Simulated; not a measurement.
The relaxed structure here is a generated cell of Pt: the first start was made by a random draw of sites in a space group, and the end was not matched to a known phase here, so it may be hypothetical. Known forms of Pt include space group No. 225.

The end point of a relaxation of Pt. Space group P6/mmm (No. 191). Computed with r2SCAN (plane waves to 500 eV, PAW, scalar-relativistic).

Space group P6/mmm (No. 191); a = 5.209 Å, b = 5.209 Å, c = 2.582 Å, α = 90.00°, β = 90.00°, γ = 120.00°

| atom | site | symmetry | x | y | z |
|---|---|---|---|---|---|
| Pt | 3g | mmm | 0.5000 | 0.5000 | 0.5000 |

```json
{
  "volume_per_atom": "20.22 Å³",
  "band_gap": "no gap (metallic)",
  "Density of states at the Fermi level": "about 1.1 states/eV/atom (0.05 eV Fermi–Dirac broadening, 10×10×18 k-mesh)",
  "shortest_distances": "Pt–Pt 2.58 Å",
  "k-mesh": "10×10×18"
}
```

Band energies at high-symmetry points (eV from the Fermi level; labels of this space group; no spin-orbit coupling), from −5 eV up to 4.1 eV:

```json
[
 {"point": "Γ", "energies": "-4.64 -2.39 -1.12 -1.12 -0.83 -0.83 0.43 0.55 0.55 0.64 1.83 2.89 2.89"},
 {"point": "M", "energies": "-4.48 -4.11 -3.14 -2.95 -2.84 -2.83 -1.78 -0.85 -0.84 -0.65 -0.39 -0.36 0.51 2.43"},
 {"point": "K", "energies": "-4.46 -3.33 -3.33 -2.27 -1.47 -1.47 -1.35 -1.35 -0.78 -0.09 -0.09 0.11 0.43"},
 {"point": "A", "energies": "-4.88 -4.88 -4.61 -4.61 -3.34 -2.07 -1.75 -1.75 -0.43 -0.43 0.31 2.01 2.39 2.39"},
 {"point": "L", "energies": "-4.58 -4.48 -3.82 -3.61 -3.44 -2.78 -2.38 -1.83 -1.78 -1.78 -1.51 -0.46 2.33 3.16"},
 {"point": "H", "energies": "-4.63 -4.22 -4.22 -3.75 -3.30 -3.30 -2.47 -2.37 -2.37 -0.84 -0.56 -0.56 0.99"}
]
```

The run was not spin-polarised, so magnetic order was not tested.

The run could not lose the symmetry of its start: the end is stationary, and may be a saddle point rather than a minimum.

All atoms sit on sites fixed by symmetry, so only the cell could relax.
